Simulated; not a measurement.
SrZn$_{2}$Sb$_{2}$:
```yaml
crystal:
  lattice:
    - [4.55542, 0.00000, 0.00000]
    - [-2.27771, 3.94511, 0.00000]
    - [0.00000, 0.00000, 7.75592]
  atoms:
    - { symbol: Sr, position: [0.00000, 0.00000, 0.00000] }
    - { symbol: Zn, position: [0.66667, 0.33333, 0.36550] }
    - { symbol: Zn, position: [0.33333, 0.66667, 0.63450] }
    - { symbol: Sb, position: [0.33333, 0.66667, 0.27047] }
    - { symbol: Sb, position: [0.66667, 0.33333, 0.72953] }
```

Relaxed with PBE. Special points in fractions of this cell's reciprocal vectors: Γ (0.000, 0.000, 0.000); M (0.500, 0.000, 0.000); K (0.333, 0.333, 0.000); A (0.000, 0.000, 0.500); L (0.500, 0.000, 0.500); H (0.333, 0.333, 0.500).

Task: List the band energies nearest the Fermi level at these points for DFT-PBE with PAW potentials.

Result: In eV from the Fermi level; about four levels below and three above (degenerate sets whole), none deeper than 8.9 eV; points with the same levels are listed once.

```json
[
 {"k": "Γ", "below": "-4.61 -1.13 -1.13 -0.28", "above": "0.15 0.15 0.15"},
 {"k": "M", "below": "-2.51 -2.06 -1.88 -1.27", "above": "0.36 2.29 2.36"},
 {"k": "K", "below": "-3.69 -2.00 -1.99 -1.99", "above": "2.48 2.67 2.67"},
 {"k": "A", "below": "-0.72 -0.72 -0.55 -0.55 -0.21", "above": "1.42 2.46 2.46"},
 {"k": "L", "below": "-2.29 -2.23 -0.98 -0.89", "above": "0.95 1.04 1.59"},
 {"k": "H", "below": "-3.30 -2.64 -1.58 -1.58", "above": "1.58 1.58 3.67"}
]
```

Space group P-3m1. The first step of the workflow began from a Materials Project structure, measured or hypothetical; the Crystallography Open Database files this formula in space group No. 164, but the cells were not matched. Whether it is the stable phase at ambient conditions was not checked. Symmetry was held in the PBE relaxation; whether a distortion lowers the energy is not shown. A small band overlap can be real or an error of a semilocal functional. The Fermi level of a semimetal is unsure by some 0.05 eV on such meshes. Scalar-relativistic: spin–orbit coupling is off unless named, which matters more the heavier the elements.

Potentials: the later of the program's two PAW sets.
